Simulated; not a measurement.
VO$_{2}$ (rutile), relaxed and computed with several functionals (plane waves, PAW).

| functional | a (Å) | c (Å) | V (Å³/atom) | gap (eV) |
|---|---|---|---|---|
| HSE06 | 4.526 | 2.849 | 9.73 | 0.14 |
| PBE | 4.584 | 2.839 | 9.94 | none |
| PBEsol | 4.537 | 2.804 | 9.62 | none |

Spin orders computed, not proven ground states: VO2, rutile with HSE06 ferromagnetic; VO2, rutile with PBE ferromagnetic; VO2, rutile with PBEsol ferromagnetic. Not the usual ambient phase: VO2, rutile. All cells were relaxed under the symmetry of their starts (and spin orders); stability against distortions was not tested throughout. No Hubbard U is applied. The small HSE06 gap comes from a coarse 5×5×7 k-mesh and a sparsely sampled band path, so it may shrink or close on denser sampling. Real rutile VO$_{2}$ is a paramagnetic metal, not a ferromagnet with a gap.

Potentials: the earlier of the program's two PAW sets. The files were generated under PBE; for other functionals the program regenerates the frozen cores, and for LDA and PBEsol the local potential too.

The program is a plane-wave DFT code.
